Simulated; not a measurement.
Input:

Input:
```yaml
crystal:
  lattice:
    - [5.1546852408, 0.0, 0.0]
    - [0.0, 4.9019904419, 0.0]
    - [0.0, 0.0, 5.0300204757]
  atoms:
    - { symbol: Ta, position: [0.0283806076, 0.2843693374, 0.2394330144] }
    - { symbol: Ta, position: [0.9716193924, 0.7156306626, 0.7394330144] }
    - { symbol: Ta, position: [0.5283806076, 0.7156306626, 0.2394330144] }
    - { symbol: Ta, position: [0.4716193924, 0.2843693374, 0.7394330144] }
    - { symbol: O, position: [0.3715044998, 0.0657012421, 0.1223816876] }
    - { symbol: O, position: [0.6284955002, 0.9342987579, 0.6223816876] }
    - { symbol: O, position: [0.8715044998, 0.9342987579, 0.1223816876] }
    - { symbol: O, position: [0.1284955002, 0.0657012421, 0.6223816876] }
    - { symbol: N, position: [0.2326799486, 0.5401705407, 0.994185298] }
    - { symbol: N, position: [0.7673200514, 0.4598294593, 0.494185298] }
    - { symbol: N, position: [0.7326799486, 0.4598294593, 0.994185298] }
    - { symbol: N, position: [0.2673200514, 0.5401705407, 0.494185298] }
kpoints:
  mp_grid: { grid: [6, 6, 6] }
basis: { xc_grid: 2 }
hamiltonian:
  xc: pbe
  pseudopotentials: { paw: { folder: ./paw }, kind: paw }
scf:
  occupations: { method: gaussian, width: 0.01 }
relax:
  f_tol: 0.01
  max_steps: 60
  cell: { stress_tol: 0.03 }
output: { eigenvalues: true }
```

Output (shortened):

```
Pseudopotential: Ta, paw, valence charge 13
Pseudopotential: O, paw, valence charge 6
Pseudopotential: N, paw, valence charge 5
Functional definition: PBE
Crystal: 12 atoms, lattice volume = 127.100 Å³
Basis set: ecut = 420 eV, 2473 PW (Γ), exchange–correlation on 72×72×72 points (8 copies of the dense FFT grid, shifted against one another)
Bands: 60, of which v1, the nominal top of the filled ones, is band 48 counted from 1 (47 counted from 0)
Symmetry: 4 space group operations
Space group: Pca21 (ITA 29), of the structure as read, at distance tolerance 5.0e-5 Å
k-points: 64 of 216 (time reversal used)
SCF iter   1: F=—  HF=-43559.263253 eV  |F-HF|=—  |Δ(HF+E_count)|=         —  Δρ=1.39e-1  dr2=3.65e1  ethr=3.10e-3  ⟨swp⟩=5.9  Hψ=14509  notcnv=0  defer=22
preconditioner: auto → Resta (q_TF=auto, 2.604 Å⁻¹)
SCF iter   2: F=—  HF=-43551.642373 eV  |F-HF|=—  |Δ(HF+E_count)|=    7.62e0  Δρ=5.17e-2  dr2=2.47e0  ethr=3.10e-3  ⟨swp⟩=3.4  Hψ=7544  notcnv=0  defer=301
SCF iter   3: F=—  HF=-43551.299287 eV  |F-HF|=—  |Δ(HF+E_count)|=   3.43e-1  Δρ=2.71e-2  dr2=9.82e-1  ethr=2.57e-3  ⟨swp⟩=2.0  Hψ=4915  notcnv=0  defer=301
SCF iter   4: F=—  HF=-43551.141739 eV  |F-HF|=—  |Δ(HF+E_count)|=   1.58e-1  Δρ=1.27e-2  dr2=1.85e-1  ethr=1.02e-3  ⟨swp⟩=2.5  Hψ=5562  notcnv=0  defer=301
SCF iter   5: F=—  HF=-43551.106517 eV  |F-HF|=—  |Δ(HF+E_count)|=   3.52e-2  Δρ=3.31e-3  dr2=9.54e-3  ethr=1.93e-4  ⟨swp⟩=2.0  Hψ=6797  notcnv=0  defer=304
SCF iter   6: F=—  HF=-43551.110406 eV  |F-HF|=—  |Δ(HF+E_count)|=   3.89e-3  Δρ=5.58e-4  dr2=3.62e-4  ethr=9.94e-6  ⟨swp⟩=2.0  Hψ=5559  notcnv=0  defer=304
SCF iter   7: F=—  HF=-43551.110554 eV  |F-HF|=—  |Δ(HF+E_count)|=   1.47e-4  Δρ=1.58e-4  dr2=1.93e-5  ethr=3.77e-7  ⟨swp⟩=2.0  Hψ=5583  notcnv=0  defer=304
SCF iter   8: F=—  HF=-43551.110693 eV  |F-HF|=—  |Δ(HF+E_count)|=   1.40e-4  Δρ=2.36e-5  dr2=5.77e-7  ethr=2.01e-8  ⟨swp⟩=2.0  Hψ=5847  notcnv=0  defer=304
SCF iter   9: F=-43551.110694 eV  HF=-43551.110694 eV  |F-HF|=1.95e-8  |Δ(HF+E_count)|=   6.43e-7  Δρ=4.90e-6  dr2=2.62e-8  ethr=1.04e-10  ⟨swp⟩=13.2  Hψ=18944  notcnv=0
SCF 1 converged in 9 iterations: F = -43551.110694 eV  dr2 = 2.62e-8
relax step   1: F+E_penalty+E_count = -43551.11069411 eV  Δ(F+E_penalty+E_count) = +0.000e0 eV  max|allowed force component| = 6.293e-4 eV/Å  Δτ_max = 0.0000 Å  P = -0.003 GPa  Ω = 127.100 Å³  (9 SCF iters, dr2 threshold 1.00e-7 eV, accepted)
Crystal: 12 atoms, lattice volume = 127.100 Å³
iter 1 solved again at ethr=1.18e-8 eV; its pass at ethr=3.10e-3 eV (dr2=1.13e-5 eV) is discarded
SCF iter   1: F=—  HF=-43551.110581 eV  |F-HF|=—  |Δ(HF+E_count)|=         —  Δρ=4.99e-6  dr2=2.55e-8  ethr=1.18e-8  ⟨swp⟩=4.2  Hψ=28601  notcnv=0
preconditioner: auto → Resta (q_TF=auto, 2.604 Å⁻¹)
SCF iter   2: F=—  HF=-43551.110694 eV  |F-HF|=—  |Δ(HF+E_count)|=   1.13e-4  Δρ=3.12e-6  dr2=1.09e-8  ethr=2.66e-11  ⟨swp⟩=2.4  Hψ=6821  notcnv=0
SCF iter   3: F=—  HF=-43551.110694 eV  |F-HF|=—  |Δ(HF+E_count)|=   1.20e-8  Δρ=1.11e-6  dr2=1.21e-9  ethr=1.13e-11  ⟨swp⟩=2.0  Hψ=5753  notcnv=0
SCF iter   4: F=—  HF=-43551.110694 eV  |F-HF|=—  |Δ(HF+E_count)|=  7.42e-10  Δρ=5.31e-7  dr2=1.07e-10  ethr=1.26e-12  ⟨swp⟩=2.0  Hψ=5772  notcnv=0
SCF iter   5: F=-43551.110694 eV  HF=-43551.110694 eV  |F-HF|=2.91e-11  |Δ(HF+E_count)|=  1.16e-10  Δρ=2.10e-7  dr2=2.07e-11  ethr=1.00e-12  ⟨swp⟩=4.1  Hψ=12280  notcnv=0
SCF 2 converged in 5 iterations: F = -43551.110694 eV  dr2 = 2.07e-11
relax step   2: F+E_penalty+E_count = -43551.11069412 eV  Δ(F+E_penalty+E_count) = -6.359e-9 eV  max|allowed force component| = 6.239e-4 eV/Å  Δτ_max = 0.0000 Å  P = -0.003 GPa  Ω = 127.100 Å³  stress off target by 4.65e-3 GPa  SCF on the basis re-selected at …
basis re-selected at this cell: Δ(F+E_penalty+E_count) = -6.359e-9 eV, ΔP = +0.000 GPa vs the last step
the relaxation is at rest under the 4 symmetry operations that the run kept from its start: a minimum is not shown …
SCF converged after 5 iterations
Stability not checked: this state was not tested for a lower state beside it, because too few of the mixer's solves of this state at the end of the SCF gave a …
Free energy (F): -43551.110694 eV
Harris-Foulkes:  -43551.110694 eV  (|F-HF|=2.91e-11)
Internal energy: -43551.110694 eV  (E = F + TS)
E sigma→0 (E₀):  -43551.110694 eV
Fermi energy:    14.601449 eV
--- Per-component energies (eV) ---
  E_band       = -461.882510
  E_kinetic    = 2745.934651
  E_local      = -4204.421769  (includes V_loc(G=0)·N_el)
  E_nonlocal   = 310.326960
  E_hartree    = 1475.297461
  E_xc         = -1805.922658
  E_vxc        = -1597.282860  (∫ρ·V_xc dr)
  E_paw        = -34382.241829  (= ΣΔE_a)
  E_vpaw       = -667.041381  (= ΣTr[D̂ρ^β])
  E_aug_tail   = 0.007012  (compensation charges beyond the density's cutoff)
  E_ewald      = -7690.090522
  E_smearing   =  0.000000  (= −TS)
  E_closure    = 0.000000  (closes the sum)
  Σ components = -43551.110694   (vs F -43551.110694, Δ=0.00e0)
  [band-id]    e_kinetic+e_local+e_nonlocal+2·e_hartree+e_vxc+e_vpaw+e_augmentation_tail = -461.882465   (vs E_band -461.882510, Δ=4.56e-5)
--- Forces (eV/Å), atoms counted from 1 ---
  atom   1  Ta     0.00062387    -0.00049939     0.00001616
  atom   2  Ta    -0.00062387     0.00049939     0.00001616
  atom   3  Ta     0.00062387     0.00049939     0.00001616
  atom   4  Ta    -0.00062387    -0.00049939     0.00001616
  atom   5  O     -0.00041477    -0.00006660    -0.00001152
  atom   6  O      0.00041477     0.00006660    -0.00001152
  atom   7  O     -0.00041477     0.00006660    -0.00001152
  atom   8  O      0.00041477    -0.00006660    -0.00001152
  atom   9  N      0.00027306     0.00014222    -0.00000461
  atom  10  N     -0.00027306    -0.00014222    -0.00000461
  atom  11  N      0.00027306    -0.00014222    -0.00000461
  atom  12  N     -0.00027306     0.00014222    -0.00000461
  max |Σ_I F_I| component: 1.18e-7 eV/Å
--- Stress (GPa, compression-positive) ---
       -0.003298       0.000000       0.000000
        0.000000       0.000131       0.000000
        0.000000       0.000000      -0.004645
  P = ⅓ Tr σ = -0.0026 GPa (-0.026 kbar)
--- Band table (eV; the first three rows and the last of 64) ---
  k-point 0: bands = ["-54.3480", "-54.3324", "-54.3311", "-54.3290", "-21.0397", "-21.0219", "-21.0004", "-20.8598", "-20.8421", "-20.8360", "-20.8246", "-20.7694", "-20.7549", "-20.7371", "-20.6878", "-20.6841", "-4.7183", "-3.7179", "-3.6016", "-3.4959", …
  k-point 1: bands = ["-54.3469", "-54.3322", "-54.3322", "-54.3292", "-21.0298", "-21.0078", "-20.9930", "-20.8682", "-20.8489", "-20.8354", "-20.8345", "-20.7596", "-20.7551", "-20.7376", "-20.7031", "-20.6882", "-4.6376", "-3.7678", "-3.5890", "-3.4968", …
  k-point 2: bands = ["-54.3438", "-54.3353", "-54.3315", "-54.3298", "-21.0041", "-20.9788", "-20.9716", "-20.9000", "-20.8576", "-20.8376", "-20.8346", "-20.7776", "-20.7475", "-20.7388", "-20.7209", "-20.6990", "-4.4247", "-3.9183", "-3.5582", "-3.5043", …
  k-point 63: bands = ["-54.3351", "-54.3351", "-54.3351", "-54.3351", "-21.0266", "-21.0266", "-21.0266", "-21.0266", "-20.7559", "-20.7559", "-20.7559", "-20.7559", "-20.7358", "-20.7358", "-20.7358", "-20.7358", "-3.8112", "-3.8112", "-3.8112", "-3.8112", …
--- Relaxed structure (1 steps of the walk, 1 accepted, 1 SCFs on fresh bases) ---
  F+E_penalty+E_count = -43551.11069412 eV   max|allowed force component| = 6.239e-4 eV/Å   (the final SCF, on the basis selected at the relaxed cell)
  cell:  # Å, volume = 127.0997 Å³
    - [5.1546852408, 0.0, 0.0]
    - [0.0, 4.9019904419, 0.0]
    - [0.0, 0.0, 5.0300204757]
  atoms:
    - { symbol: Ta, position: [0.0283806076, 0.2843693374, 0.23943301439999998] }
    - { symbol: Ta, position: [0.9716193924000001, 0.7156306626, 0.7394330144] }
    - { symbol: Ta, position: [0.5283806076, 0.7156306626, 0.23943301439999998] }
    - { symbol: Ta, position: [0.47161939240000006, 0.2843693374, 0.7394330144] }
    - { symbol: O, position: [0.37150449980000005, 0.0657012421, 0.1223816876] }
    - { symbol: O, position: [0.6284955002000001, 0.9342987579000002, 0.6223816875999999] }
    - { symbol: O, position: [0.8715044998000001, 0.9342987579000002, 0.1223816876] }
    - { symbol: O, position: [0.1284955002, 0.0657012421, 0.6223816875999999] }
    - { symbol: N, position: [0.23267994860000002, 0.5401705407, 0.994185298] }
    - { symbol: N, position: [0.7673200514000001, 0.4598294593000001, 0.494185298] }
    - { symbol: N, position: [0.7326799486, 0.4598294593000001, 0.994185298] }
    - { symbol: N, position: [0.26732005140000004, 0.5401705407, 0.494185298] }
```

Cost: very roughly 90 core-seconds on shared cores.

Space group Pca2_1. The start of the workflow was typed in or built on a structure type; neither database checked (COD, Materials Project) lists it. COD files the formula under space group No. 12, 14, 191. Its standing as an ambient phase is unchecked. The PBE relaxation kept the symmetry of its start; its stability against distortions is not shown here. The run is not spin-polarised. Scalar-relativistic: spin–orbit coupling is off unless named, which matters more the heavier the elements.

Potentials: the earlier of the program's two PAW sets.

The program is a plane-wave DFT code.
